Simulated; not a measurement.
C2F6 on a (001) slab of WS$_{2}$ (R3m (No. 160)), 3 planes, outer planes S (top) and S (bottom), 1 a cell of 34.5 Å², relaxed and still whole (its atoms last):

```xyz
20
Lattice="6.3144 0.0000 0.0000 -3.1572 5.4684 0.0000 0.0000 0.0000 23.4298" Properties=species:S:1:pos:R:3 pbc="T T T"
S     3.1572    1.8228    8.0000
S     1.5786    4.5570    8.0000
S     0.0000    1.8228    8.0000
S    -1.5786    4.5570    8.0000
W     1.5786    0.9112    9.5771
W    -0.0001    3.6465    9.5777
W     4.7357    0.9118    9.5778
W     3.1569    3.6458    9.5768
S     3.1559    1.8237   11.1546
S     1.5795    4.5573   11.1526
S     0.0010    1.8236   11.1545
S    -1.5799    4.5573   11.1549
F     2.2867    6.0975   16.2054
C     1.2763    5.9161   15.3371
F     1.6015    6.4869   14.1649
F     0.1704    6.5073   15.8205
C     1.0166    4.3866   15.1353
F     2.1133    3.7976   14.6302
F     0.7164    3.8160   16.3143
F    -0.0112    4.2037   14.2886
```

Computed with DFT PBE+D3(BJ), scalar-relativistic, plane waves, PAW. Cutoff 420 eV; k points 3×3×1 on the computed 20-atom cell (Γ-centred); Gaussian smearing, width 0.05 eV; no spin polarisation. The cell repeats along c with a dipole correction in the vacuum.

It binds with 0.25 eV a molecule against the clean slab and the free molecule (no zero-point or thermal terms); its shortest contact is F–S 3.48 Å. Take first-order desorption with no barrier to adsorption, no reaction on the face and an assumed prefactor of 10^13 s⁻¹.

(1) How long does a molecule stay at 400 K?

(2) Where does its peak lie in a desorption experiment heated at 5 K/s?

(3) Is this physisorption or chemisorption?

## Answers

(1) τ = ν⁻¹·exp(E/k_BT) with k_BT = 0.0345 eV: E/k_BT = 7.3, so τ ≈ 1×10^-10 s. At about one hit a site a second (10⁻⁶ mbar) the coverage is near τ × 1 s⁻¹, so a layer needs more than atmospheric pressure.

(2) The peak obeys E/(k_B·T_p²) = (ν/β)·exp(−E/k_BT_p). Solving gives T_p ≈ 98 K (E/k_BT_p = 29.5). An error of 0.1 eV in E moves it by about 39 K, and larger molecules have larger prefactors, which lowers it.

This is physisorption.

The reference crystal is a form of WS2, which isn't its usual structure.

Wall-clock times, where recorded: PBE+D3(BJ) single point (3 runs, 8 to 20 atoms), 7.5 to 33 s each on 2 threads of Arm Neoverse V1; PBE+D3(BJ) cell relaxation (3 atoms), 29 s on one thread of AMD EPYC 9R45 (Zen 5); PBE+D3(BJ) relaxation (5 runs, 8 to 20 atoms), 19 s to 7.1 min each on 2 to 4 threads of Arm Neoverse V1. Launch command of the longest: `dft run input.yaml --threads 2 --pin off --max-ram 5120MiB --backend cpu --events-out ev --progress --plain --runs-dir out`. The times give a sense of scale, and aren't a controlled comparison. The hosts were shared with other jobs. The program was a development build.
